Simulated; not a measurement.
Here is the system:

SiRu:
```
SiRu
1.0
    4.66383     0.00000     0.00000
    0.00000     4.66383     0.00000
    0.00000     0.00000     4.66383
Si Ru
4 4
Direct
  0.16196   0.33804   0.66196
  0.33804   0.66196   0.16196
  0.66196   0.16196   0.33804
  0.83804   0.83804   0.83804
  0.86927   0.63073   0.36927
  0.63073   0.36927   0.86927
  0.36927   0.86927   0.63073
  0.13073   0.13073   0.13073
```

This is the LDA-relaxed structure. x, y and z are the axes in which the lattice vectors are written.

**Question.** All from DFT-LDA with PAW potentials, unless another level is named. Estimate the electron effective mass.

**Answer.** 0.31, 5.6, 18 mₑ (principal values).

**Question.** Next, the weight of the conduction-edge state by species (Voronoi cells)?

**Answer.** Ru 91 %, Si 9 %.

**Question.** And the conduction-band minimum?

**Answer.** off the standard path, at k = (0.000, 0.245, 0.289).

Space group P2_13. Symmetry was held in the LDA relaxation. No spin polarisation was allowed. Scalar-relativistic: spin–orbit coupling is off unless named, which matters more the heavier the elements.

Potentials: the later of the program's two PAW sets.

Edges and masses are those of Kohn–Sham bands, whose gap is no quasiparticle gap.
